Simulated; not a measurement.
Total density of states per atom from plane-wave PAW LDA, in 0.25 eV bins, energy from the valence-band maximum:

(E (eV), states/eV/atom): (-7.85, 0.00); (-7.60, 0.04); (-7.35, 0.19); (-7.10, 0.28); (-6.85, 0.70); (-6.60, 0.47); (-6.35, 0.34); (-6.10, 0.28); (-5.85, 0.23); (-5.60, 0.20); (-5.35, 0.17); (-5.10, 0.15); (-4.85, 0.14); (-4.60, 0.12); (-4.35, 0.33); (-4.10, 0.61); (-3.85, 0.51); (-3.60, 0.50); (-3.35, 0.53); (-3.10, 0.62); (-2.85, 0.75); (-2.60, 0.72); (-2.35, 0.69); (-2.10, 0.65); (-1.85, 0.63); (-1.60, 0.61); (-1.35, 0.57); (-1.10, 0.39); (-0.85, 0.26); (-0.60, 0.19); (-0.35, 0.11); (-0.10, 0.03); (0.15, 0.00); (0.40, 0.00); (0.65, 0.07); (0.90, 0.16); (1.15, 0.25); (1.40, 0.30); (1.65, 0.38); (1.90, 0.53); (2.15, 0.78); (2.40, 0.91); (2.65, 0.63); (2.90, 0.51); (3.15, 0.54); (3.40, 0.97); (3.65, 0.99); (3.90, 0.78); (4.15, 0.58); (4.40, 0.57); (4.65, 0.56); (4.90, 0.59); (5.15, 0.61)

Problem. Which compound is it?
A. HfSi2, MoSi2 or CaC2 type
B. SiB2Mo5, I4/mcm (Mo on 16l, Mo on 4c, B on 8h, Si on 4a)
C. Ru, hcp (Mg type)
D. Si, diamond

Solution. D, Si, diamond. Top 1 eV of the valence band: Si 3p 96 %. Bottom 1 eV of the conduction band: Si 3p 57 %, Si 3s 28 %, outside the projected shells 15 %. Projections are on Löwdin-orthogonalised atomic valence shells; empty p or d shells of many metals are not among them.

Space group Fd-3m (diamond). Symmetry was held in the LDA relaxation.

Potentials: the later of the program's two PAW sets.
